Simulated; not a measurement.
## Formation energy of PaCl2 (fluorite structure)

Method: LDA, scalar-relativistic; collinear spin; PAW, 420 eV, Γ-centred 8×8×8 mesh, 0.05 eV Gaussian smearing; PAW files: the program's generated set soft_2.

The structure was built from a prototype; whether the compound forms in it isn't claimed.

The structure is cubic, space group Fm-3m (No. 225). The conventional cell has a = 6.394 Å, b = 6.394 Å, c = 6.394 Å, α = 90.00°, β = 90.00°, γ = 90.00°. Pa (site symmetry m-3m) is surrounded by 8 Cl at 2.77 Å. Around Cl (site symmetry -43m) lie 4 Pa at 2.77 Å. (Shells end 15 % past the nearest neighbour.)

The elements were computed in their standard states (gases as isolated molecules) with the same datasets, cutoff and functional (metals past bismuth relaxed, though not below 94.5 % of their measured volumes, the rest of the way estimated from pressure and bulk modulus). The compound's run is ferromagnetic, with site spin moments Pa 0.33 μB. Total energies depend on the potentials used, so only differences within one code and one set of settings carry meaning.

Energy of the relaxed cell (3 atoms, smearing extrapolated to zero): -15370.253 eV. Elements, in eV/atom: Pa -13278.857, Cl -1043.764.

Task: What is the formation energy?

Result: [-15370.253 − (1 × -13278.857 + 2 × -1043.764)] / 3 = -1.29 eV/atom, or -124 kJ per mole of atoms.

The value is for 0 K, without zero-point energy and without any correction for the binding of gas molecules. Uncorrected semilocal values for oxides, chalcogenides and halides often miss by tenths of an eV an atom. A negative value shows stability against the elements alone, not against other compounds or structures.

Without a U or exact exchange the f states pile up at the Fermi level, so the metal found here may be the functional's error. These numbers lack spin–orbit coupling. The run wasn't fully tested for a lower electronic state. Site moments are of spin, integrated over atomic spheres. No antiparallel order was tried.

Time and hardware: 5 of the runs behind this (inputs of 3 atoms) took 7.7 to 12 s of wall time each (median 8.3 s), on 4 threads of Arm Neoverse N1. Launch command: `dft run input.yaml --threads 4 --pin off --max-ram 4096MiB --backend cpu --events-out ev --progress --plain --runs-dir out`. The hosts were shared, so the times are rough. The program was a development build.
